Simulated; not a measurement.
# K3CO: what changed settings do

The reference input for the program (plane-wave DFT with PAW):

```yaml
crystal:
  lattice:
    - [5.231062, 0.0, 0.0]
    - [0.0, 5.231062, 0.0]
    - [0.0, 0.0, 5.231062]
  atoms:
    - { symbol: K, position: [0.0, 0.0, 0.5] }
    - { symbol: K, position: [0.0, 0.5, 0.0] }
    - { symbol: K, position: [0.5, 0.0, 0.0] }
    - { symbol: C, position: [0.5, 0.5, 0.5], spin: 1.0 }
    - { symbol: O, position: [0.0, 0.0, 0.0] }
basis:
  ecutwfc: 420
kpoints:
  mp_grid: { grid: [4, 4, 4] }
hamiltonian:
  xc: pbe
scf:
  occupations: { method: gaussian, width: 0.1 }
  lower_state_search: "off"
output:
  forces: true
  stress: true
  eigenvalues: true
  populations: true
magnetization:
  spin_polarized: true
```

Command:

```bash
dft run input.yaml --threads 1 --pin off --max-ram 1331MiB --backend cpu --events-out ev --progress --plain --runs-dir out
```

The run converges in 13 SCF iterations on 10 irreducible k-points: pressure -0.15 GPa, gap on the sampled k-points 0.29 eV, cell moment 3.00 μB.

Settings here are deliberately varied, not converged. Each trial's input is given as a difference from the reference's; energies are extrapolated to zero smearing where there is one, and pressure is positive in compression.

Trial 1:

```diff
 crystal:
   atoms:
-    - { symbol: C, position: [0.5, 0.5, 0.5], spin: 1.0 }
-    - { symbol: O, position: [0.0, 0.0, 0.0] }
+    - { symbol: C, position: [0.5, 0.5, 0.5], spin: 2.69 }
+    - { symbol: O, position: [0.0, 0.0, 0.0], spin: 0.12 }
 kpoints:
-  mp_grid: { grid: [4, 4, 4] }
+  mp_grid: { grid: [4, 1, 2], shift: [0.25, 0.25, 0.25] }
 scf:
-  occupations: { method: gaussian, width: 0.1 }
+  occupations: { method: explicit }
+  max_iter: 75
```

The program refuses the input:

```text
Error: invalid value for `scf.occupations.values`: required for method: explicit
```

Next try, with these keys changed back:

```diff
 scf:
-  occupations: { method: explicit }
+  occupations: { method: gaussian, width: 0.1 }
```

The run converges in 16 SCF iterations on 8 irreducible k-points: energy 6.42 meV per atom below the reference, pressure -0.21 GPa, gap on the sampled k-points 0.79 eV, cell moment 3.00 μB. It warns that the mesh lowers the symmetry.

Trial 2:

```diff
 crystal:
   atoms:
-    - { symbol: C, position: [0.5, 0.5, 0.5], spin: 1.0 }
-    - { symbol: O, position: [0.0, 0.0, 0.0] }
+    - { symbol: C, position: [0.5, 0.5, 0.5], spin: 2.69 }
+    - { symbol: O, position: [0.0, 0.0, 0.0], spin: 0.12 }
 kpoints:
-  mp_grid: { grid: [4, 4, 4] }
+  mp_grid: { grid: [2, 2, 2], shift: [0.14, 0.06, 0.9] }
 scf:
-  occupations: { method: gaussian, width: 0.1 }
+  occupations: { method: fermi_dirac, width: 0.43 }
```

The run converges in 14 SCF iterations on 8 irreducible k-points: energy 47.6 meV per atom above the reference (the smearing is far too wide for the extrapolation to zero width), pressure -0.26 GPa, no gap, cell moment 2.17 μB. It warns that the mesh lowers the symmetry.

Trial 3:

```diff
 crystal:
   atoms:
-    - { symbol: C, position: [0.5, 0.5, 0.5], spin: 1.0 }
-    - { symbol: O, position: [0.0, 0.0, 0.0] }
+    - { symbol: C, position: [0.5, 0.5, 0.5], spin: 2.69 }
+    - { symbol: O, position: [0.0, 0.0, 0.0], spin: 0.12 }
 hamiltonian:
-  xc: pbe
+  xc: pbesol
```

The run converges in 14 SCF iterations on 10 irreducible k-points: pressure -1.18 GPa, gap on the sampled k-points 0.36 eV, cell moment 3.00 μB.

Trial 4:

```diff
 crystal:
   atoms:
-    - { symbol: C, position: [0.5, 0.5, 0.5], spin: 1.0 }
+    - { symbol: C, position: [0.5, 0.5, 0.5] }
 kpoints:
-  mp_grid: { grid: [4, 4, 4] }
+  mp_grid: { grid: [3, 3, 5] }
 scf:
-  lower_state_search: "off"
+  max_iter: 300
 output:
-  populations: true
-magnetization:
-  spin_polarized: true
```

The run converges in 10 SCF iterations on 9 irreducible k-points: energy 277 meV per atom above the reference, pressure -0.42 GPa, no gap. It warns that the mesh lowers the symmetry.

Trial 5:

```diff
 crystal:
   atoms:
-    - { symbol: C, position: [0.5, 0.5, 0.5], spin: 1.0 }
-    - { symbol: O, position: [0.0, 0.0, 0.0] }
+    - { symbol: C, position: [0.5, 0.5, 0.5], spin: 2.69 }
+    - { symbol: O, position: [0.0, 0.0, 0.0], spin: 0.12 }
 kpoints:
-  mp_grid: { grid: [4, 4, 4] }
+  mp_grid: { grid: [1, 1, 1] }
 hamiltonian:
+  hubbard: { sites: [{ species: O, l: p, u_eff: 7.9 }] }
+  dispersion: d3bj
 scf:
+  convergence: { dr2_threshold: "1e-12 eV" }
```

The run converges in 16 SCF iterations on 1 irreducible k-point: pressure 3.94 GPa, gap on the sampled k-points 2.34 eV, cell moment 3.00 μB. Under a U the state reached may not be the lowest.

Trial 6:

```diff
 crystal:
   atoms:
-    - { symbol: C, position: [0.5, 0.5, 0.5], spin: 1.0 }
-    - { symbol: O, position: [0.0, 0.0, 0.0] }
+    - { symbol: C, position: [0.5, 0.5, 0.5], spin: 2.69 }
+    - { symbol: O, position: [0.0, 0.0, 0.0], spin: 0.12 }
 basis:
-  ecutwfc: 420
+  ecutwfc: "13 Ha"
```

The run converges in 17 SCF iterations on 10 irreducible k-points: energy 20.0 meV per atom above the reference, pressure -0.16 GPa, gap on the sampled k-points 0.29 eV, cell moment 3.00 μB. It warns that the cutoff lies under the recommended one, 420 eV for these potentials.

Trial 7:

```diff
 crystal:
   atoms:
-    - { symbol: C, position: [0.5, 0.5, 0.5], spin: 1.0 }
-    - { symbol: O, position: [0.0, 0.0, 0.0] }
+    - { symbol: C, position: [0.5, 0.5, 0.5], spin: 2.69 }
+    - { symbol: O, position: [0.0, 0.0, 0.0], spin: 0.12 }
 kpoints:
-  mp_grid: { grid: [4, 4, 4] }
+  mp_grid: { kspacing: 0.6 }
 scf:
-  occupations: { method: gaussian, width: 0.1 }
+  occupations: { method: fermi_dirac, width: 0.16 }
```

The run converges in 14 SCF iterations on 4 irreducible k-points: energy 5.01 meV per atom above the reference, pressure -0.23 GPa, cell moment 2.95 μB.

Trial 8:

```diff
 crystal:
   atoms:
-    - { symbol: C, position: [0.5, 0.5, 0.5], spin: 1.0 }
-    - { symbol: O, position: [0.0, 0.0, 0.0] }
+    - { symbol: C, position: [0.5, 0.5, 0.5], spin: 2.69 }
+    - { symbol: O, position: [0.0, 0.0, 0.0], spin: 0.12 }
+  symmetry: { tolerance: 0.001 }
 basis:
-  ecutwfc: 420
+  ecutwfc: "10 Ha"
 kpoints:
-  mp_grid: { grid: [4, 4, 4] }
+  mp_grid: { grid: [1, 1, 1] }
 scf:
+  eigensolver: { real_solve: false }
+  max_iter: 90
```

The run converges in 16 SCF iterations on 1 irreducible k-point: energy 952 meV per atom above the reference, pressure 5.81 GPa, gap on the sampled k-points 0.71 eV, cell moment 3.00 μB. It warns that the cutoff lies under the recommended one, 420 eV for these potentials.

Wall-clock times with 5 atoms in the input, where recorded: PBE+D3(BJ)+U single point, 6 s; PBE single point (7 runs), 2.7 to 14 s each; PBEsol single point, 14 s. They ran on one thread (processor not recorded). The times give a sense of scale, and aren't a controlled comparison. The program was a development build.
